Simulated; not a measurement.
Formation energies at 0 K from PBE (plane waves, PAW), against the elements in the same set-up, with no fitted corrections:

```csv
phase,ΔH_f (eV/atom)
"SiNi, Pmmn (Si on 2a, Ni on 2a)",-0.455
"SiNi3, Cu3Au type",-0.457
"SiNi2, P6_3/mmc (Si on 2d, Ni on 2c, Ni on 2a)",-0.498
```

**Question.** Is Si2Ni, fluorite or antifluorite type stable against these phases and the elements? Estimate its formation energy too.

**Answer.** Its ΔH_f is -0.353 eV/atom. The lowest competing mixture is 0.67 SiNi + 0.33 Si (fractions of atoms) at -0.303 eV/atom, so it lies 50 meV/atom below it and is stable within this set. The full set behind this holds at least three quarters of the ordered compounds of these elements in the selection from the Crystallography Open Database that was checked; others could change the result.

Not the usual ambient phase: SiNi, Pmmn (Si on 2a, Ni on 2a). The ambient form of SiNi (MnP type) is missing from the table; it should lie lower and so make the margin of Si2Ni smaller than given here. Standing as an ambient phase not checked: SiNi2, P6_3/mmc (Si on 2d, Ni on 2c, Ni on 2a). Began spin-polarised and lost the moments: Si2Ni, fluorite or antifluorite type; SiNi3, Cu3Au type. All cells were relaxed under the symmetry of their starts (and spin orders); stability against distortions was not tested throughout. Rows with no word on spin ran without spin polarisation.

Potentials: the later of the program's two PAW sets.

Formation energies count from the lowest solids of the elements computed at the same level, not from gases.
